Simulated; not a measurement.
**B started on a Ti site next to Ti started in the widest void in rutile TiO2, 73 atoms, charge 0**

The calculation used an electronic-structure code, DFT, PBEsol, PAW, plane waves.

Command:

```sh
dft run in.yaml --threads 4 --pin off --max-ram 61750MiB --runs-dir r --events-out ev --progress --plain --backend cuda --devices 0, --max-vram 37GiB
```

The input less its lattice and atoms (starting moments on atoms near the defect: 1 μB in all):

```yaml
crystal:
  symmetry: { detect: false }
kpoints:
  mp_grid: { grid: [1, 1, 1], shift: [0.25, 0.25, 0.25] }
hamiltonian:
  xc: pbesol
magnetization:
  spin_polarized: true
scf:
  occupations: { method: fermi_dirac, width: 0.01 }
relax:
  f_tol: 0.03
  max_steps: 80
  escape_saddle: false
  adjacent_minimum: "off"
output:
  forces: true
  eigenvalues: true
  populations: true
```

Start:

```xyz
73
Lattice="9.1828 0.0000 0.0000 0.0000 9.1828 0.0000 0.0000 0.0000 8.8166" Properties=species:S:1:pos:R:3 pbc="T T T"
Ti    9.1561    0.0265    0.0043
Ti    9.1511    0.0065    2.9208
Ti    0.0166    9.1783    5.8960
Ti    0.0143    4.5767    8.8163
Ti    0.0045    4.5771    2.9419
Ti    9.1561    4.5862    5.8534
Ti    4.5928    0.0045    0.0062
Ti    4.5802    9.1570    2.9394
Ti    4.5737    0.0059    5.9074
Ti    4.5791    4.6243    8.8158
Ti    4.6039    4.5870    5.8698
Ti    2.3052    2.3105    1.4648
Ti    2.3203    2.2856    4.3927
Ti    2.3224    2.3260    7.3350
Ti    2.2785    6.8869    1.4550
Ti    2.3090    6.8837    4.3903
Ti    2.2811    6.8773    7.3706
Ti    6.8841    2.2892    1.4456
Ti    6.9125    2.3290    4.4353
Ti    6.8704    2.2920    7.3581
Ti    6.8641    6.9021    1.4593
Ti    6.8615    6.8918    4.4127
Ti    6.9116    6.8709    7.3145
Ti    6.3513    4.2027    2.9333
B     4.5580    4.5962    2.9626
O     1.3997    1.4042    0.0364
O     1.4158    1.3734    2.9144
O     1.3767    1.4227    5.8691
O     1.3798    6.0424    0.0042
O     1.4125    6.0041    2.9771
O     1.3765    5.9865    5.9062
O     6.0041    1.3705    0.0168
O     5.9844    1.3859    2.9432
O     5.9843    1.4015    5.8794
O     6.0037    5.9909    8.8111
O     5.9817    5.9814    2.9048
O     6.0102    5.9778    5.9255
O     3.2020    3.1923    8.7975
O     3.2228    3.1937    2.9581
O     3.2239    3.1855    5.8833
O     3.1789    7.7887    0.0137
O     3.2338    7.7820    2.9520
O     3.1865    7.8339    5.8660
O     7.7587    3.2130    8.7973
O     7.7846    3.2109    2.9007
O     7.7899    3.1883    5.9058
O     7.7639    7.7981    0.0189
O     7.7748    7.7743    2.9292
O     7.7916    7.7669    5.8693
O     0.8767    3.7021    1.4875
O     0.8939    3.7124    4.3973
O     0.8733    3.7190    7.3377
O     0.9353    8.2746    1.4578
O     0.8855    8.2850    4.4181
O     0.9133    8.2864    7.3655
O     5.5044    3.6766    1.4710
O     5.4893    3.6840    4.3945
O     5.4812    3.7067    7.3426
O     5.4991    8.2996    1.4733
O     5.4961    8.2940    4.4274
O     5.5084    8.2859    7.3465
O     3.6604    0.8726    1.4755
O     3.6993    0.9390    4.4109
O     3.7278    0.8869    7.3335
O     3.7050    5.5235    1.4647
O     3.6808    5.5218    4.4069
O     3.7057    5.4486    7.3867
O     8.3223    0.9474    1.4745
O     8.3127    0.8958    4.3961
O     8.2839    0.8876    7.3341
O     8.2547    5.4669    1.4632
O     8.2778    5.4576    4.3906
O     8.2750    5.4754    7.3072
```

Steps:

| step | energy less the first (eV) | largest force component (eV/Å) |
| --- | --- | --- |
| start | 0.000 | 10.673 |
| 1 | -4.020 | 7.523 |
| 2 | -6.401 | 4.866 |
| 3 | -7.896 | 3.041 |
| 4 | -8.674 | 2.077 |
| 5 | -9.302 | 1.127 |
| 6 | -9.503 | 1.098 |
| 7 | -9.615 | 0.805 |
| 8 | -9.683 | 0.212 |
| 9 | -9.705 | 0.140 |
| 10 | -9.712 | 0.030 |
| 11 | -9.713 | 0.037 |
| 12 | -9.713 | 0.018 |

End:

```xyz
73
Lattice="9.1828 0.0000 0.0000 0.0000 9.1828 0.0000 0.0000 0.0000 8.8166" Properties=species:S:1:pos:R:3 pbc="T T T"
Ti    0.0260    0.0011    8.7673
Ti    0.1323    9.1817    2.9380
Ti    0.0650    9.1694    5.9248
Ti    9.1064    4.5759    0.0057
Ti    0.1816    4.5702    2.9444
Ti    9.1174    4.5941    5.8813
Ti    4.5490    9.1612    8.7873
Ti    4.5665    9.1613    2.9391
Ti    4.5618    0.0132    5.9113
Ti    4.6149    4.6133    0.0239
Ti    4.6448    4.5847    5.8766
Ti    2.3081    2.2576    1.4158
Ti    2.3156    2.2692    4.4540
Ti    2.3004    2.3924    7.3440
Ti    2.2964    6.9156    1.4455
Ti    2.3357    6.9263    4.4344
Ti    2.2701    6.7775    7.3494
Ti    6.8823    2.0648    1.4158
Ti    6.9212    2.0820    4.4754
Ti    6.9336    2.3578    7.3536
Ti    6.9425    7.0547    1.4338
Ti    6.9542    7.0701    4.4270
Ti    6.8090    6.8369    7.3370
Ti    6.4988    4.4927    2.9346
B     3.4395    4.6997    2.9425
O     1.4049    1.4453    8.8048
O     1.4328    1.4414    2.9407
O     1.4102    1.4377    5.8846
O     1.3541    5.9973    0.0218
O     1.3479    6.0191    2.9425
O     1.3509    6.0048    5.8505
O     5.9745    1.3900    8.7686
O     5.9873    1.3923    2.9492
O     5.9687    1.3996    5.9181
O     5.9231    6.0654    0.0427
O     5.9586    6.2224    2.9368
O     5.9386    6.0528    5.8321
O     3.2506    3.1997    0.0181
O     3.1591    3.3487    2.9417
O     3.2677    3.1854    5.8625
O     3.2634    7.6878    0.0221
O     3.2268    7.7770    2.9362
O     3.2549    7.7002    5.8647
O     7.8376    3.1124    0.0150
O     7.8314    3.1196    2.9410
O     7.8402    3.1188    5.8703
O     7.8479    7.7706    8.7757
O     7.8999    7.7985    2.9343
O     7.8524    7.7630    5.9207
O     0.9149    3.7064    1.4463
O     0.9139    3.7077    4.4396
O     0.9172    3.7373    7.3449
O     0.9866    8.3061    1.4568
O     0.9817    8.2954    4.4081
O     0.9877    8.2932    7.3596
O     5.6966    3.7230    1.4670
O     5.7047    3.7292    4.4032
O     5.5423    3.7288    7.3542
O     5.5562    8.3689    1.4608
O     5.5538    8.3615    4.4209
O     5.4953    8.2950    7.3388
O     3.6871    0.9189    1.4804
O     3.6758    0.9083    4.3930
O     3.6460    0.8795    7.3520
O     3.5857    5.3424    1.7082
O     3.5799    5.3481    4.1757
O     3.6707    5.4523    7.3230
O     8.3136    0.8497    1.4814
O     8.3195    0.8441    4.4016
O     8.3078    0.8840    7.3364
O     8.0849    5.3646    1.5738
O     8.0967    5.3767    4.3047
O     8.2025    5.4633    7.3563
```

The calculation finished and met its thresholds.

Time: 65 s of wall time on one NVIDIA H100 with 4 processor threads, on a host shared with other runs; peak host memory 1.4 GiB.

(1) How much energy did the relaxation gain, and which atom moved most?

The moment started at 1 μB and ended at 3.0 μB; no other spin state is shown. The one k point has no symmetry partners, which can distort the end along one axis.

## Answers

(1) 9.71 eV in 12 steps, from a start with small random displacements (neighbours that lie too close to an added atom are first pushed off); atom 25 (B) moved 1.12 Å, the median atom 0.08 Å (drift of the whole cell removed).
